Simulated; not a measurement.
Question: Free-standing sheets of As, non-polar puckered (black-phosphorus-type) layer and SrZr2O5, perovskite (001) sheet AB2X5 layer are relaxed with r²SCAN+D4 (plane waves, PAW). Aligned at the vacuum level, what band offsets and what type of junction result?

Answer: As: VBM -4.92, CBM -3.83 eV; SrZr2O5: VBM -4.35, CBM -1.17 eV. Valence offset 0.57 eV (SrZr2O5 higher), conduction offset 2.67 eV (As lower): type II (staggered).

Natural alignment of Kohn–Sham levels: no interface dipole, strain or quasiparticle shift.

All cells were relaxed under the symmetry of their starts (and spin orders); stability against distortions was not tested throughout. Rows with no word on spin ran without spin polarisation. Spin–orbit coupling is left out wherever it is not named. Constructed layers (a layer type filled with these elements): As, non-polar puckered (black-phosphorus-type) layer; SrZr2O5, perovskite (001) sheet AB2X5 layer.

Potentials: the later of the program's two PAW sets.

Edges and masses are those of Kohn–Sham bands, whose gap is no quasiparticle gap.
